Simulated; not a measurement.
wurtzite-structured AcN

The computed numbers are results of PBEsol, scalar-relativistic (no spin polarisation) in a plane-wave PAW code at 600 eV, 8×8×6 k-mesh, Gaussian smearing of 0.05 eV. The datasets are the program's generated set soft_2.

```yaml
crystal:
  lattice:
    - [4.24270, 0.00000, 0.00000]
    - [-2.12135, 3.67428, 0.00000]
    - [0.00000, 0.00000, 6.22741]
  atoms:
    - { symbol: Ac, position: [0.66667, 0.33333, 0.01578] }
    - { symbol: Ac, position: [0.33333, 0.66667, 0.51578] }
    - { symbol: N, position: [0.66667, 0.33333, 0.60942] }
    - { symbol: N, position: [0.33333, 0.66667, 0.10942] }
```

The start was a prototype's sites filled with these elements, not a measured cell.

Cell and atoms are those of this level's equilibrium.

The cell has space group P6_3mc (read at 0.01 Å). In it the stress is -0.09, -0.09, -0.10, 0.00, 0.00, 0.00 GPa and the largest force component 0.002 eV/Å. Each change below starts from this cell, without further relaxation. Stress is in GPa, positive in compression, in the order xx, yy, zz, yz, xz, xy; energies are counted from the cell above and are free energies with the smearing's entropy, which match forces and stress in a metal.

**Question.** What happens when atom 1 (Ac) is moved by 0.05 Å along y?

**Answer.** The energy changes by 8.8 meV per cell, and the force on it along the shift is -0.345 eV/Å (−F/u = 6.90 eV/Å²). Stress: 0.52, -0.61, -0.08, 0.20, 0.00, 0.00.
| atom | Fx (eV/Å) | Fy | Fz |
| --- | --- | --- | --- |
| Ac1 | 0.000 | -0.345 | -0.010 |
| Ac2 | 0.000 | 0.060 | -0.001 |
| N3 | 0.000 | 0.017 | 0.001 |
| N4 | 0.000 | 0.269 | 0.011 |
In a harmonic crystal the energy would rise by −½F·u = ½ × 6.90 × 0.05² eV = 8.6 meV, which matches.

**Question.** A single strain component, atoms carried along, gave the stress -0.79, -1.39, -0.65, 0.00, 0.00, 0.00. Which component, and about how large?

**Answer.** An engineering strain of 1 % in yy; the energy changes by 4.5 meV per cell.

These numbers lack spin–orbit coupling.

Of two of the runs behind this (PBEsol single point; inputs of 4 atoms), the shorter took 21 s of wall time and the longer 41 s, on 4 threads of Arm Neoverse V1. Launch command: `dft run input.yaml --threads 4 --pin off --max-ram 4096MiB --backend cpu --events-out ev --progress --plain --runs-dir out`. The hosts were shared, and the program was a development build.
